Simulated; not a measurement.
LiF in space group P6_3/mmc (No. 194; Li on 2d, F on 2c) at seven volumes, PBEsol in a plane-wave PAW code, shape and atoms relaxed at each. One row is withheld.

```
V (Å³/atom)  P (GPa)  gap on the k-mesh (eV)
-----------  -------  ----------------------
8.591           6.77                    8.08
8.874           4.15                    7.90
9.157           1.92                    7.74
9.440           0.00                    7.59
9.724          -1.64                    7.44
10.007             ?                       ?
10.290         -4.24                    7.18
```

### Question
Fit the shown pressures and predict the withheld one.

### Answer
Third-order Birch–Murnaghan: P = (3/2)B₀(x^(7/2) − x^(5/2))[1 + (3/4)(B′ − 4)(x − 1)] with x = (V₀/V)^(2/3). Least squares on the six rows gives V₀ = 9.441 Å³/atom, B₀ = 58.92 GPa, B′ = 4.18. At V = 10.007, x = 0.9619 and P = -3.04 GPa. The run itself gave -3.04 GPa.

### Question
Do the same for the gap.

### Answer
A parabola in y = ln(V/V₀) gives E_g = 7.59 + (-5.0)y + (3)y² eV; at y = 0.0582 that is 7.31 eV. The run gave 7.31 eV.

The start of the workflow was typed in or built on a structure type; neither database checked (COD, Materials Project) lists it. It is not the phase usual at ambient conditions (space group No. 225). The cell was relaxed with PBEsol under the symmetry of its start; its stability against distortions is not shown here.

Potentials: the earlier of the program's two PAW sets. The files were generated under PBE; for other functionals the program regenerates the frozen cores, and for LDA and PBEsol the local potential too.
